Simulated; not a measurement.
An input:

Input:
```yaml
crystal:
  lattice:
    - [3.0950069242, 0.0, 0.0]
    - [-1.5475034621, 2.6803546213, 0.0]
    - [0.0, 0.0, 15.1863057325]
  atoms:
    - { symbol: Si, position: [0.3333333333, 0.6666666667, 0.832995412] }
    - { symbol: Si, position: [0.6666666667, 0.3333333333, 0.332995412] }
    - { symbol: Si, position: [0.6666666667, 0.3333333333, 0.6665034417] }
    - { symbol: Si, position: [0.3333333333, 0.6666666667, 0.1665034417] }
    - { symbol: Si, position: [0.0, 0.0, 0.4997252169] }
    - { symbol: Si, position: [0.0, 0.0, 0.9997252169] }
    - { symbol: C, position: [0.0, 0.0, 0.8743721709] }
    - { symbol: C, position: [0.0, 0.0, 0.3743721709] }
    - { symbol: C, position: [0.3333333333, 0.6666666667, 0.7079998596] }
    - { symbol: C, position: [0.6666666667, 0.3333333333, 0.2079998596] }
    - { symbol: C, position: [0.6666666667, 0.3333333333, 0.5415138989] }
    - { symbol: C, position: [0.3333333333, 0.6666666667, 0.0415138989] }
kpoints:
  mp_grid: { grid: [10, 10, 2] }
  band_path:
    path:
      - [[0.0, 0.0, 0.0], [0.5, 0.0, 0.0], [0.3333333333, 0.3333333333, 0.0], [0.0, 0.0, 0.0], [0.0, 0.0, 0.5], [0.5, 0.0, 0.5], [0.3333333333, 0.3333333333, 0.5], [0.0, 0.0, 0.5]]  # Γ-M-K-Γ-A-L-H-A
      - [[0.5, 0.0, 0.5], [0.5, 0.0, 0.0]]  # L-M
      - [[0.3333333333, 0.3333333333, 0.5], [0.3333333333, 0.3333333333, 0.0]]  # H-K
      - [VBM, CBM]
    npoints: 12
basis: { xc_grid: 2 }
hamiltonian:
  xc: pbe
  pseudopotentials: { paw: { folder: ./paw }, kind: paw }
scf:
  n_extra_bands: 24
  convergence: { dr2_threshold: 0.0000000001 }
  occupations: { method: fixed }
checkpoint: { write: static.run }
output:
  forces: true
  stress: true
  eigenvalues: true
  cutoff_correction: 700 eV
  dos:
    e_range: [-15.0, 12.0]
    de: 0.05
    nscf_kmesh: { grid: [16, 16, 3] }
    projected: { site_lists: { cell: [C, Si] } }
```

Problem. How many symmetry operations and irreducible k-points will the run report?

Solution. 12 operations, 28 of 200 k-points.

Problem. With a cutoff of 420 eV, how many plane waves at Γ?

Solution. 2451.

It took roughly 3 core-minutes on shared server cores.

Space group P6_3mc (6H polytype). The workflow started from a Materials Project entry (that database holds measured and hypothetical structures alike). Symmetry was held in the PBE relaxation; whether a distortion lowers the energy is not shown.

Potentials: the earlier of the program's two PAW sets.

The program is a plane-wave DFT code.
